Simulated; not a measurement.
## Calculated with an electronic-structure code: YbAsSe$_{2}$, settings compared

input.yaml:

```yaml
crystal:
  lattice:
    - [5.76031526, 0.0, 0.0]
    - [-0.15320453, 5.78896772, 0.0]
    - [-0.08405867, -0.27697745, 5.78039521]
  atoms:
    - { symbol: Yb, position: [0.28051, 0.71827, 0.05509] }
    - { symbol: Yb, position: [0.71949, 0.28173, 0.94491] }
    - { symbol: As, position: [0.19532, 0.25035, 0.46241] }
    - { symbol: As, position: [0.80468, 0.74965, 0.53759] }
    - { symbol: Se, position: [0.2405, 0.73007, 0.50507] }
    - { symbol: Se, position: [0.7595, 0.26993, 0.49493] }
    - { symbol: Se, position: [0.25594, 0.26957, 0.03252] }
    - { symbol: Se, position: [0.74406, 0.73043, 0.96748] }
kpoints:
  mp_grid: { grid: [3, 3, 3], shift: [0.0, 0.5, 0.5] }
magnetization:
  spin_polarized: true
scf:
  occupations: { method: fermi_dirac }
hamiltonian:
  pseudopotentials: { kind: paw }
  xc: pbe
basis:
  ecutwfc: 420
output:
  forces: true
  stress: true
  eigenvalues: true
  write_density: true
  write_potential: true
  elf: true
  volumetric_format: npy
```

Launch command:

```bash
dft run input.yaml --threads 1 --pin off --max-ram 2560MiB --backend cpu --events-out ev --progress --plain --runs-dir out
```

Origin of the cell: a known structure type with other elements, at an estimated volume, so it need not be a known compound.

The smearing width isn't typed, so it takes its default of 0.1 eV.

Output of this run (shortened):

```
Pseudopotentials: kind: paw
Pseudopotential: Yb, paw, valence charge 24, recommended cutoff 420 eV (normal), Yb.paw
Pseudopotential: As, paw, valence charge 15, recommended cutoff 420 eV (normal), As.paw
Pseudopotential: Se, paw, valence charge 16, recommended cutoff 420 eV (normal), Se.paw
Functional definition: PBE
  exchange = pbe_x(kappa = kappa, mu = beta*pi^2/3)
  correlation = pbe_c(beta = beta)
Crystal: 8 atoms, lattice volume = 192.755 Å³
Basis set: ecut = 420 eV, 3783 PW (Γ), exchange–correlation on 80×80×80 points (8 copies of the dense FFT grid, shifted against one another)
Bands: 86, of which v1, the nominal top of the filled ones, is band 71 counted from 1 (70 counted from 0)
Symmetry: 2 space group operations
Space group: P-1 (ITA 2), of the structure as read, at distance tolerance 5.8e-5 Å
[… 8 lines left out …]
Initial density: superposition of atomic densities (chi_scale 0.1, normalization cell, long waves kept (reshape's long-wave potential 0.05 eV rms))
Functional: x = pbe(κ = 0.804, μ = 0.219515), c = pbe(β = 0.066725)
SCF iter   1: F=—  HF=-59184.943904 eV  Δρ=1.53e-2  dr2=2.17e0  dr2_m=0.00e0  M=0.000 μB ∫|m|=0.000 μB
SCF iter   2: F=—  HF=-59184.861002 eV  Δρ=2.07e-2  dr2=4.07e0  dr2_m=0.00e0  M=0.000 μB ∫|m|=0.000 μB  recentre
SCF iter   3: F=—  HF=-59184.830387 eV  Δρ=1.58e-2  dr2=2.11e0  dr2_m=0.00e0  M=0.000 μB ∫|m|=0.000 μB  defer=29
SCF iter   4: F=—  HF=-59174.038408 eV  Δρ=2.32e-1  dr2=9.83e1  dr2_m=2.81e1  M=10.794 μB ∫|m|=10.860 μB  defer=29
SCF iter   5: F=—  HF=-59182.177535 eV  Δρ=1.08e-1  dr2=1.00e1  dr2_m=1.08e1  M=3.004 μB ∫|m|=3.150 μB  defer=18
[… 30 lines left out …]
SCF iter  36: F=—  HF=-59184.452716 eV  Δρ=5.53e-5  dr2=3.12e-5  dr2_m=0.00e0  M=0.000 μB ∫|m|=0.000 μB  defer=28
SCF iter  37: F=—  HF=-59184.452681 eV  Δρ=9.81e-5  dr2=8.42e-5  dr2_m=0.00e0  M=0.000 μB ∫|m|=0.000 μB  defer=28
SCF iter  38: F=—  HF=-59184.452675 eV  Δρ=5.07e-6  dr2=2.11e-7  dr2_m=0.00e0  M=0.000 μB ∫|m|=0.000 μB  defer=28
SCF iter  39: F=—  HF=-59184.452675 eV  Δρ=3.99e-6  dr2=2.02e-7  dr2_m=0.00e0  M=0.000 μB ∫|m|=0.000 μB  defer=28
SCF iter  40: F=-59184.452675 eV  HF=-59184.452675 eV  Δρ=1.48e-6  dr2=2.33e-8  dr2_m=0.00e0  M=0.000 μB ∫|m|=0.000 μB
SCF 1 converged in 40 iterations: F = -59184.452675 eV  dr2 = 2.33e-8
SCF converged after 40 iterations
Magnetization: 0.0000 μB (71.0000 up, 71.0000 down)
Absolute magnetization: 0.0000 μB (∫|ρ↑−ρ↓|)
Spin contamination: 0.0000 ħ² per cell (⟨S²⟩ above its minimum at these occupations)
Per-site moments (μB) at R_I (Å): [(0.0, 1.070647), (0.0, 1.070647), (0.0, 1.041443), (0.0, 1.041443), (0.0, 1.041712), (0.0, 1.041712), (0.0, 1.041443), (0.0, 1.041443)]
Free energy (F): -59184.452675 eV
Harris-Foulkes:  -59184.452675 eV  (|F-HF|=1.40e-8)
Internal energy: -59184.253088 eV  (E = F + TS)
E sigma→0 (E₀):  -59184.352881 eV
Entropy (-TS):   -0.199587 eV (-24.948 meV/atom)
Fermi energy:    11.400243 eV
--- Per-component energies (eV) ---
  E_band       = -1816.924700
  E_kinetic    = 1402.348082
  E_local      = -25229.411445  (includes V_loc(G=0)·N_el)
  E_nonlocal   = -2630.819424
  E_hartree    = 12012.553152
  E_xc         = -909.658620
  E_vxc        = -968.021586  (∫ρ·V_xc dr)
  E_paw        = -26017.063032  (= ΣΔE_a)
  E_vpaw       = 1583.873319  (= ΣTr[D̂ρ^β])
  E_aug_tail   = -0.002296  (compensation charges beyond the density's cutoff)
  E_ewald      = -17812.199505
  E_smearing   = -0.199587  (= −TS)
  Σ components = -59184.452675   (vs F -59184.452675, Δ=0.00e0)
[… 4 lines left out …]
  atom   4  As    -0.546295     0.072537    -1.143295
  atom   5  Se    -0.093488     0.017823     1.428102
  atom   6  Se     0.093488    -0.017823    -1.428102
  atom   7  Se    -0.999180    -1.881977    -0.986970
  atom   8  Se     0.999180     1.881977     0.986970
  max |Σ_I F_I| component: 0.00e0 eV/Å
--- Stress (GPa, compression-positive) ---
        2.763265       0.019464      -1.732952
        0.019464       6.414195       0.389574
       -1.732952       0.389574       9.489384
  P = ⅓ Tr σ = 6.2223 GPa (62.223 kbar)
```

The same input was run again with these changes:

1. `hamiltonian.xc` pbe → lda; `basis.ecutrho_ratio` default → 6
2. `crystal.symmetry` default → { detect: false }; `basis.xc_grid` default → 2
3. `hamiltonian.hubbard` default → { sites: [{ species: Yb, l: f, u_eff: 4.0 }], double_counting: fll }; `accuracy` default → high
4. `hamiltonian.hubbard` default → { sites: [{ species: Yb, l: g, u_eff: 30.0 }] }; `scf.max_iter` default → 50

```csv
run,end,SCF iterations,P (GPa),max force component (eV/Å),moment (μB),ΔE(σ→0) (meV/atom)
base,converged,40,6.22,1.882,0.00,0
1,converged,35,0.90,1.632,0.00,–
2,converged,32,6.22,1.882,0.00,0.00
3,converged,27,6.64,2.000,0.00,–
4,input refused,0,–,–,–,–
```

Energies are compared only where functional, datasets, charge and starting cell are the same.

Caveats of the base run: f shells without a U or exact exchange are poorly placed; no spin-orbit coupling, though heavy elements are present; spin is on but no moment was typed; the k mesh is coarse if the cell is a metal.

The base run ran for 73 s on 1 thread of Arm Neoverse V2, on a shared host, peak memory 0.71 GiB, from the program's own first density.
